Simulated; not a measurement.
An input for a plane-wave PAW code:

```yaml
crystal:
  lattice:
    - [3.8428485855, 0.0, 0.0]
    - [0.0, 3.8428485855, 0.0]
    - [0.0, 0.0, 5.0368765388]
  atoms:
    - { symbol: Ra, position: [0.0, 0.0, 0.0] }
    - { symbol: Ni, position: [0.5, 0.5, 0.5], spin: 0.52 }
basis:
  ecutwfc: 600
  ecutrho_ratio: 5
kpoints:
  mp_grid: { grid: [6, 6, 4] }
hamiltonian:
  xc: pbesol
scf:
  occupations: { method: gaussian, width: 0.05 }
  lower_state_search: "off"
output:
  forces: true
  stress: true
  eigenvalues: true
  populations: true
magnetization:
  spin_polarized: true
relax:
  f_tol: 0.04
  max_steps: 40
  cell: { stress_tol: 0.4, fix: [volume] }
checkpoint:
  read: start.run
```

The folder start.run holds the converged state of an earlier run on the same cell; the run starts from that state's density and uses only the symmetry operations that the state has.

This is a trial structure made by placing the elements on a prototype's sites, so it needn't be the stable form.

Output, machine lines left out:

```
Pseudopotentials: kind: paw
Pseudopotential: Ra, paw, valence charge 20, recommended cutoff 540 eV (normal), Ra.paw
Pseudopotential: Ni, paw, valence charge 18, recommended cutoff 420 eV (normal), Ni.paw
Crystal: 2 atoms, lattice volume = 74.382 Å³
Basis set: ecut = 600 eV, 2485 PW (Γ), exchange–correlation on 72×72×90 points (8 copies of the dense FFT grid, shifted against one another)
Bands: 24, of which v1, the nominal top of the filled ones, is band 19 counted from 1 (18 counted from 0)
Symmetry: 16 space group operations
Space group: P4/mmm (ITA 123), of the structure as read, at distance tolerance 4.2e-5 Å
Magnetic group: BNS 123.339 (UNI 999), of the structure as read, at distance tolerance 4.2e-5 Å
k-points: 30 of 144
Initial density: read from a saved state, or passed on in memory by an earlier SCF of this step, an earlier step, the calling program or the single point that the run made first
Starting moments: Σ|m| = 0.52 μB on 1 of 2 sites; this step starts from the density that it was given
Initial wavefunctions: pseudopotential atomic-orbital guess
Functional: x = pbesol(κ = 0.804, μ = 0.12346), c = pbesol(β = 0.046)
iter 1 solved again at ethr=3.03e-6 eV; its pass at ethr=3.10e-3 eV (dr2=1.15e-3 eV) is discarded
```

SCF trace (energy estimate counted from the last row; the run made several SCF loops, for ionic steps, more bands or searches for a lower state, numbered loop.iteration):
```tsv
iteration	ΔE (eV)	density residual (eV)	M (μB)
1.1	0.356	8.47e-8	0.320
1.2	0.356	3.00e-7	0.320
1.3	0.356	7.13e-9	0.320
2.1	0.177	4.45e-2	0.277
2.2	0.176	5.91e-2	0.318
2.3	0.179	7.82e-3	0.286
2.4	0.180	3.70e-3	0.286
2.5	0.180	1.02e-3	0.282
2.6	0.180	1.89e-4	0.277
2.7	0.180	1.05e-4	0.276
2.8	0.180	1.11e-4	0.276
2.9	0.180	4.38e-7	0.277
2.10	0.180	2.76e-7	0.277
…	…	…	…
6.3	-5.0e-06	3.73e-6	0.222
6.4	-2.1e-05	3.82e-8	0.222
6.5	0.000	1.51e-7	0.222
6.6	0.000	4.70e-10	0.222
```

```
SCF converged after 6 iterations
Magnetization: 0.2222 μB (19.1111 up, 18.8889 down)
Absolute magnetization: 0.4589 μB (∫|ρ↑−ρ↓|, with the PAW one-centre terms)
Per-site moments (μB) at R_I (Å): [(-0.02927, 1.50251), (0.32829, 1.50251)]
Free energy (F): -20989.048901 eV
E sigma→0 (E₀):  -20989.045393 eV
Entropy (-TS):   -0.007017 eV (-3.508 meV/atom)
Fermi energy:    8.808762 eV
--- Per-component energies (eV) ---
  E_band       = -1019.496244
  E_kinetic    = 606.872816
  E_local      = -7878.769291  (includes V_loc(G=0)·N_el)
  E_nonlocal   = 1136.990771
  E_hartree    = 3189.927417
  E_xc         = -673.565020
  E_vxc        = -298.535586  (∫ρ·V_xc dr)
  E_paw        = -12865.700414  (= ΣΔE_a)
  E_vpaw       = -965.912038  (= ΣTr[D̂ρ^β])
  E_aug_tail   = 0.000300  (compensation charges beyond the density's cutoff)
  E_ewald      = -4505.213965
  E_core_change = 0.415503  (= ΣΔE_core)
  E_smearing   = -0.007017  (= −TS)
--- Forces (eV/Å), atoms counted from 1 ---
  atom   1  Ra     0.00000000     0.00000000     0.00000000
  atom   2  Ni     0.00000000     0.00000000     0.00000000
--- Stress (GPa, compression-positive) ---
       -5.424073       0.000000       0.000000
        0.000000      -5.424073       0.000000
        0.000000       0.000000      -5.647221
  P = ⅓ Tr σ = -5.4985 GPa (-54.985 kbar)
--- Band table (eV; the first three rows and the last of 60) ---
  k-point 0 ↑: bands = ["-92.8438", "-55.1660", "-55.1620", "-55.1600", "-55.1572", "-55.1572", "-53.4370", "-53.4370", "-53.3706", "-21.2071", "-2.6644", "-2.6183", "-2.6183", "4.9582", "7.6741", "7.7309", "8.3014", "8.3014", "8.3078", "10.5257", "10.5695", "13.4686", "13.6898", "13.6898"]
  k-point 1 ↑: bands = ["-92.8438", "-55.1660", "-55.1619", "-55.1600", "-55.1572", "-55.1572", "-53.4370", "-53.4370", "-53.3706", "-21.1950", "-3.0237", "-2.5880", "-2.5880", "5.7907", "7.7807", "7.9250", "8.3000", "8.3000", "8.3201", "10.0756", "10.5556", "12.4394", "12.4394", "12.9058"]
  k-point 2 ↑: bands = ["-92.8438", "-55.1660", "-55.1618", "-55.1600", "-55.1573", "-55.1573", "-53.4370", "-53.4370", "-53.3707", "-21.1828", "-3.3412", "-2.5574", "-2.5574", "7.5684", "7.5766", "7.8950", "8.3044", "8.3044", "8.3325", "8.4422", "10.5948", "11.7112", "11.7112", "14.4647"]
  k-point 29 ↓: bands = ["-92.4620", "-55.1680", "-55.1640", "-55.1624", "-55.1597", "-55.1597", "-53.0481", "-53.0481", "-53.0273", "-21.1317", "-3.1934", "-3.1934", "-3.1153", "8.4643", "8.5004", "8.5004", "8.6293", "8.6753", "8.6753", "8.7742", "8.7947", "9.3033", "15.0839", "15.2156"]
--- Relaxed structure (5 steps of the walk, 5 accepted, 1 SCFs on fresh bases) ---
  F+E_penalty+E_count = -20989.04890144 eV   max|allowed force component| = 1.883e-29 eV/Å   (the final SCF, on the basis selected at the relaxed cell)
  cell:  # Å, volume = 74.3820 Å³
    - [4.17707, 0.00000, 0.0]
    - [0.00000, 4.17707, 0.0]
    - [0.0, 0.0, 4.26308]
  atoms:
    - { symbol: Ra, position: [0.00000, 0.00000, 0.0] }
    - { symbol: Ni, position: [0.5, 0.5, 0.5] }
--- Löwdin populations: 2 sites ---
  site symbol       q [e]    m [muB]
     0     Ra     18.8013    -0.0278
     1     Ni     18.5257     0.3381
```

In short (PBEsol): energy lowered by 177.9 meV/atom, pressure -5.5 GPa, gap on the mesh zero (metallic), site spin moments Ni 0.33 μB.

For elements this heavy, spin–orbit coupling would shift levels and gaps; it isn't included here. Site moments are of spin, integrated over atomic spheres. Only parallel moments were tried, so the real magnetic order may be another. The k-mesh is coarse, so small energy differences aren't converged.

Run times: of two timed runs behind this (inputs of 2 atoms), the shorter took 29 s of wall time and the longer 39 s, on 4 threads (processor not recorded). Among them: PBEsol fixed-volume relaxation, 39 s. The program was a development build.
